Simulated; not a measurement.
## Ti3Ge2 and its competing phases

Method: DFT PBE, scalar-relativistic, plane waves, PAW. Settings: cutoff 420 eV, Γ-centred meshes spaced at most about 0.3 Å⁻¹, and about 0.25 Å⁻¹ or finer for metals (2π included), Gaussian smearing. Cells run with spin keep no moment; the others have no spin polarisation.

The zero of energy is the elements' standard structures at the same level; no fitted shifts are applied.

Temperature and zero-point effects are left out.

The competitors are the elements and 6 reference phases of this chemical system (from databases or known types: Ti3Ge, Ti5Ge3, Ti5Ge4, Ti6Ge5, TiGe, TiGe2), relaxed at the same level; other known phases may be missing.

The candidate was reached from: Li3In2 type (R-3m).

Space group R-3m:H (No. 166). a = 4.629 Å, b = 4.629 Å, c = 13.366 Å, α = 90.00°, β = 90.00°, γ = 120.00°
```tsv
atom	site	symmetry	x	y	z
Ti	3a	-3m	0.0000	0.0000	0.0000
Ti	6c	3m	0.6667	0.3333	0.7287
Ge	6c	3m	0.0000	0.0000	0.7956
```

The lowest competing mixture at this composition:

```csv
phase,space group,source,share of atoms,ΔE_f (eV/atom)
Ti5Ge4,Pnma (No. 62),Materials Project,0.3600,-0.692
Ti5Ge3,P6_3/mcm (No. 193),COD,0.6400,-0.701
```

Problem. What are the hull's energy here, the candidate's formation energy and its margin?

Solution. The hull lies at -0.698 eV/atom, the weighted sum of the last column. The candidate has -0.160 eV/atom, which is 0.54 eV/atom above it. The candidate matches no cell in the subsets of the Crystallography Open Database and the Materials Project at hand. The margin is far too high for a likely synthesis.
